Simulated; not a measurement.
Hf3N4:
```
CELL_PARAMETERS angstrom
     -3.32551     3.32551     3.32551
      3.32551    -3.32551     3.32551
      3.32551     3.32551    -3.32551
ATOMIC_POSITIONS crystal
  Hf 0.25000 0.62500 0.37500
  Hf 0.37500 0.25000 0.62500
  Hf 0.75000 0.87500 0.12500
  Hf 0.12500 0.75000 0.87500
  Hf 0.62500 0.37500 0.25000
  Hf 0.87500 0.12500 0.75000
  N  0.13946 0.13946 0.13946
  N  0.86054 0.50000 0.00000
  N  0.50000 0.00000 0.36054
  N  0.00000 0.86054 0.50000
  N  0.36054 0.50000 0.00000
  N  0.63946 0.63946 0.63946
  N  0.00000 0.36054 0.50000
  N  0.50000 0.00000 0.86054
```

Relaxed with PBEsol. Special points in fractions of this cell's reciprocal vectors: Γ (0.000, 0.000, 0.000); H (0.500, -0.500, 0.500); N (0.000, 0.000, 0.500); P (0.250, 0.250, 0.250).

Question: List the band energies nearest the valence-band maximum at these points for DFT-PBEsol with PAW potentials.

Answer: In eV from the valence-band maximum; about four levels below and three above (degenerate sets whole), none deeper than 8.9 eV; points with the same levels are listed once.

| k | below | above |
|---|---|---|
| Γ | -1.35 -1.35 -1.35 0.00 0.00 0.00 | 1.02 1.02 1.71 1.71 1.71 |
| H | -0.45 -0.45 -0.45 -0.45 | 3.68 3.68 3.68 3.68 3.68 3.68 |
| N | -1.69 -1.69 -0.74 -0.74 | 2.46 2.46 2.72 2.72 |
| P | -1.77 -1.77 -1.77 -1.77 -1.41 -1.41 | 2.77 2.77 3.20 3.20 3.20 3.20 |

Space group I-43d. The PBEsol relaxation kept the symmetry of its start. No spin polarisation was allowed. Scalar-relativistic: spin–orbit coupling is off unless named, which matters more the heavier the elements.

Potentials: the later of the program's two PAW sets.
